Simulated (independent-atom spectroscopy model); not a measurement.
BaZnCl₄: electron backscattering and penetration

Material: BaZnCl₄, density 3.275 g/cm³ (from a DFT-relaxed cell). Monte Carlo simulation with 6000 electron tracks, free-atom Dirac elastic cross sections and the Joy-Luo stopping power; no straggling, secondaries or channelling.

Input settings:

```yaml
task: "sem"
elements: ["Ba", "Zn", "Cl"]
counts: [1, 1, 4]
density: 3.275   # g/cm^3
beam_energy: [2, 7, 10]   # keV
tilt: 30   # deg
```

Beam tilt 30° from the normal.

| beam (keV) | backscatter coefficient | mean exit energy / beam energy | depth holding 99 % of tracks (nm) | median deposition depth (nm) | radius holding 90 % of exits (nm) |
| --- | --- | --- | --- | --- | --- |
| 2 | 0.34 | 0.69 | 77 | 22 | 40 |
| 7 | 0.35 | 0.70 | 500 | 150 | 280 |
| 10 | 0.35 | 0.71 | 890 | 260 | 510 |

Run: 0.58 s of CPU time on 1 thread of Intel(R) Xeon(R) Processor @ 2.60GHz (shared host), peak memory 0.87 GiB.
